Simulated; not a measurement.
The relaxed structure here is a generated cell of NbN: the first start was made by placing the elements on the sites of a structure type, and the end was not matched to a known phase here, so it may be hypothetical. Known forms of NbN include space group No. 225.

One stationary structure of NbN. Space group Pm-3m (No. 221), CsCl type. The numbers are results of PBEsol (plane waves to 420 eV, PAW, scalar-relativistic), not measurements.

```cif
data_NNb
_chemical_formula_sum 'N1 Nb1'
_space_group_name_H-M_alt 'P 1'
_space_group_IT_number 1
_cell_length_a 2.71221
_cell_length_b 2.71221
_cell_length_c 2.71221
_cell_angle_alpha 90.000
_cell_angle_beta 90.000
_cell_angle_gamma 90.000
loop_
_space_group_symop_operation_xyz
  'x, y, z'
loop_
_atom_site_label
_atom_site_type_symbol
_atom_site_fract_x
_atom_site_fract_y
_atom_site_fract_z
_atom_site_occupancy
N1 N 0.50000 0.50000 0.50000 1
Nb1 Nb 0.00000 0.00000 0.00000 1
```

For NbN, the volume per atom comes out as 9.98 Å³ and the band gap is no gap (metallic). The density of states at the Fermi level is about 0.32 states/eV/atom (0.05 eV Fermi–Dirac broadening, 17×17×17 k-mesh) and the shortest distances comes out as N–Nb 2.35 Å; N–N 2.71 Å; Nb–Nb 2.71 Å. The k-mesh is 17×17×17.

Band energies at high-symmetry points (eV from the Fermi level; labels of this space group; no spin-orbit coupling), from −5 eV up to 3.1 eV:

```csv
point,energies
Γ,-4.59 -4.59 -2.07 -2.07 -2.07
X,-4.24 -4.24 -3.45
M,-2.84 -1.53 0.55 0.55 0.95
R,–
```

No spin polarisation in the result.

The run could not lose the symmetry of its start: the end is stationary, and may be a saddle point rather than a minimum.
